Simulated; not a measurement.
Nb$_{2}$CS$_{2}$ in space group P-3m1 (No. 164; Nb on 2d, S on 2d, C on 1a) is relaxed with LDA in a plane-wave PAW code. What lattice parameters of the conventional cell result?

a = 3.224 Å, c = 8.447 Å.

Give the free coordinates with the occupied sites.

In one choice of origin and axes:

```json
[
 {"atom": "Nb", "site": "2d", "symmetry": "3m.", "x": "0.3333", "y": "0.6667", "z": "0.1399"},
 {"atom": "S", "site": "2d", "symmetry": "3m.", "x": "0.6667", "y": "0.3333", "z": "0.3326"},
 {"atom": "C", "site": "1a", "symmetry": "-3m.", "x": "0.0000", "y": "0.0000", "z": "0.0000"}
]
```

Is it a metal or does it have a gap at this level?

No gap at this level.

The workflow started from an entry of the Crystallography Open Database (COD), which files this formula under 2 space groups. Its standing as an ambient phase is unchecked. The cell was relaxed with LDA under the symmetry of its start; whether a distortion lowers the energy is not shown. The run is not spin-polarised. A crystal of weakly bound layers computed without a dispersion correction: the cell and the soft elastic constants depend strongly on that. Spin–orbit coupling is left out wherever it is not named.

Potentials: the later of the program's two PAW sets.
